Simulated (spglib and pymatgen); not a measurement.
Space group Pm-3m (No. 221); a = b = c = 3.8184 Å, α = β = γ = 90.00°

```
atom  site  symmetry       x       y       z
----  ----  --------  ------  ------  ------
Cs      1a      m-3m  0.0000  0.0000  0.0000
H       1b      m-3m  0.5000  0.5000  0.5000
```

All Cs atoms are moved by 0.15 Å along [110], the rest is kept.

What space group results, and how do the sites split?

Orthorhombic, point group mm2 (order 4, from 48), Pearson symbol oS4. Geometry alone; nothing is said of energy. Sites in one of the equivalent settings:

Space group Amm2 (No. 38); a = 3.818 Å, b = 5.400 Å, c = 5.400 Å, α = 90.00°, β = 90.00°, γ = 90.00°

```csv
atom,site,symmetry,x,y,z
Cs,2a,mm2,0.0000,0.0000,0.0278
H,2b,mm2,0.5000,0.0000,0.5000
```

Coordinates from mp-632319 of the Materials Project (computed, not measured). (spglib and pymatgen; tolerance 0.01 Å.)
